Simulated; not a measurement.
## ThSb$_{2}$: reading a single point

```xyz
6
Lattice="4.3445 0.0000 0.0000 0.0000 4.3445 0.0000 0.0000 0.0000 9.1540" Properties=species:S:1:pos:R:3 pbc="T T T"
Sb    0.0000    0.0000    0.0000
Sb    2.1722    2.1722    0.0000
Th    0.0000    2.1722    2.5173
Th    2.1722    0.0000    6.6366
Sb    0.0000    2.1722    5.8311
Sb    2.1722    0.0000    3.3229
```

Level: r2SCAN, no spin polarisation; 500 eV; 6×6×3 Γ-centred mesh; methfessel-paxton occupations (width 0.0161 eV); the program, fixed geometry.

Problem. Which atom feels the largest force, and which way?

Solution. The largest is on Sb5 (and as large on other atoms): 0.28 eV/Å, components (0.00, 0.00, -0.28). It makes 105° with the line to a nearest neighbour, Th4 at 3.18 Å.

Problem. Which element gives electrons and which takes them?

Solution. Bader charges in e: Th +1.74, Sb -1.20 to -0.54. In the mean Th gives up most and Sb takes most.

Problem. Is it stable against the elements?

Solution. -0.90 eV an atom against the elements' usual phases (free molecules for gases, crystals otherwise, with no correction for O₂ or N₂), so it is bound against them; other compounds may still compete. Relaxing would lower it.

Problem. Is the cell too large or too small?

Solution. The pressure is 3.2 GPa (compression positive), so with the atoms held at these fractions the cell would first expand. The principal stresses 2.2, 3.6, 3.6 GPa differ, so its shape would change too.

Problem. What do density and ELF say about some of the short contacts?

Solution. Sb–Sb at 3.07 Å: least valence density 0.26 e/Å³ and ELF 0.49 there. Th–Sb at 3.18 Å: least valence density 0.27 e/Å³ and ELF 0.43 there. These are pseudo-fields; inside the PAW spheres they differ from the all-electron ones.

Problem. Is there a gap?

Solution. It is a metal, with about 2.2 states/eV a cell as the mean within 0.25 eV of the Fermi level, mostly Sb p (57 %), Th f (19 %) and Th d (15 %).

Origin: a database entry at a rescaled volume.

The run behind this (6 atoms in its input) took 39 s of wall time on one thread (processor not recorded). The program was a development build.
